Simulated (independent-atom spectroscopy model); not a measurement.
**X-ray reflectivity of WO₃ / IrO₂ / Si**

Simulated: specular X-ray reflectivity by Parratt recursion with Névot-Croce roughness and Henke factors; no beam divergence or background; θ is the grazing angle of incidence, not 2θ. Photon energy 10000 eV; layers from the top.

| layer | density (g/cm³) | thickness (nm) | roughness of its top (nm) |
| --- | --- | --- | --- |
| WO₃ | 7.09 | 13.4 | 0.5 |
| IrO₂ | 11.35 | 2.09 | 0.38 |
| Si | 2.33 | substrate | 0.7 |

```tsv
θ (°)	log₁₀ R
0.1	-0.02
0.15	-0.03
0.2	-0.05
0.25	-0.12
0.3	-0.48
0.35	-2.66
0.4	-1.14
0.45	-1.35
0.5	-2.38
0.55	-2.30
0.6	-1.86
0.65	-2.01
0.7	-2.68
0.75	-3.22
0.8	-2.57
0.85	-2.52
0.9	-2.88
0.95	-3.85
1	-3.53
1.05	-3.16
1.1	-3.25
1.15	-3.75
1.2	-5.26
1.25	-4.16
1.3	-3.87
1.35	-4.01
1.4	-4.54
1.45	-6.01
1.5	-5.05
1.55	-4.71
1.6	-4.72
1.65	-4.96
1.7	-5.50
1.75	-6.38
1.8	-5.58
1.85	-5.24
1.9	-5.24
1.95	-5.59
2	-6.76
2.05	-6.24
2.1	-5.66
2.15	-5.60
2.2	-5.88
2.25	-6.66
2.3	-6.73
2.35	-6.15
2.4	-6.05
2.45	-6.27
2.5	-6.86
2.55	-7.23
```

The reflectivity stays below one half from 0.3° on. Away from its ends the grid shows 9 minima deeper than 0.02 in log₁₀ R, and log₁₀ R is -7.2 at 2.55°.
